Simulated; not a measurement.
TiPbO3:
```xyz
5
Lattice="3.9196 0.0000 0.0000 0.0000 3.9196 0.0000 0.0000 0.0000 3.9196" Properties=species:S:1:pos:R:3 pbc="T T T"
Ti     1.9598     1.9598     1.9598
Pb     0.0000     0.0000     0.0000
O      1.9598     0.0000     1.9598
O      0.0000     1.9598     1.9598
O      1.9598     1.9598     0.0000
```

Relaxed with PBEsol.

Q: Decompose the optical modes at the zone centre into irreducible representations, and say which are infrared and Raman allowed.

A: Point group m-3m: Γ_opt = 3T1u + T2u. Infrared: T1u. Raman: none.

Q: Assign frequencies (DFPT, the unnamed program at the PBEsol level (PAW); without the LO–TO term).

A: T1u 155i, T1u 106, T2u 228, T1u 485 cm⁻¹.

Space group Pm-3m (cubic perovskite). This is a known high-temperature phase of the composition, computed here at zero pressure and temperature. Symmetry was held in the PBEsol relaxation. At this level the phase is dynamically unstable (imaginary phonons). No spin polarisation was allowed. Spin–orbit coupling is left out wherever it is not named.

Potentials: the earlier of the program's two PAW sets. The files were generated under PBE; for other functionals the program regenerates the frozen cores, and for LDA and PBEsol the local potential too.
